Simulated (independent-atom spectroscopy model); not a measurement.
# X-ray reflectivity of TiO₂ / La / MgO

Calculated: specular X-ray reflectivity by Parratt recursion with Névot-Croce roughness and Henke factors; no beam divergence or background; θ is the grazing angle of incidence, not 2θ. Photon energy 8047.8 eV; layers from the top.

| layer | density (g/cm³) | thickness (nm) | roughness of its top (nm) |
| --- | --- | --- | --- |
| TiO₂ | 4.06 | 12.3 | 0.91 |
| La | 5.51 | 23.8 | 0.11 |
| MgO | 3.58 | substrate | 0.94 |

(θ (°), log₁₀ R): (0.080, -0.01), (0.110, -0.02), (0.140, -0.03), (0.170, -0.03), (0.200, -0.05), (0.230, -0.06), (0.260, -0.10), (0.290, -0.22), (0.320, -0.72), (0.350, -1.37), (0.380, -1.80), (0.410, -1.74), (0.440, -1.64), (0.470, -1.90), (0.500, -2.00), (0.530, -2.02), (0.560, -2.32), (0.590, -2.81), (0.620, -2.83), (0.650, -2.94), (0.680, -3.36), (0.710, -3.15), (0.740, -2.93), (0.770, -3.04), (0.800, -3.26), (0.830, -3.24), (0.860, -3.24), (0.890, -3.50), (0.920, -4.03), (0.950, -4.19), (0.980, -4.19), (1.010, -4.58), (1.040, -4.47), (1.070, -4.06), (1.100, -4.00), (1.130, -4.16), (1.160, -4.27), (1.190, -4.24), (1.220, -4.33), (1.250, -4.67), (1.280, -5.35), (1.310, -5.88), (1.340, -6.05), (1.370, -5.99), (1.400, -5.25), (1.430, -4.94), (1.460, -4.91), (1.490, -5.02), (1.520, -5.10), (1.550, -5.13)

The reflectivity stays below one half from 0.32° on. Away from its ends the grid shows 6 minima deeper than 0.02 in log₁₀ R, and log₁₀ R is -5.1 at 1.55°.
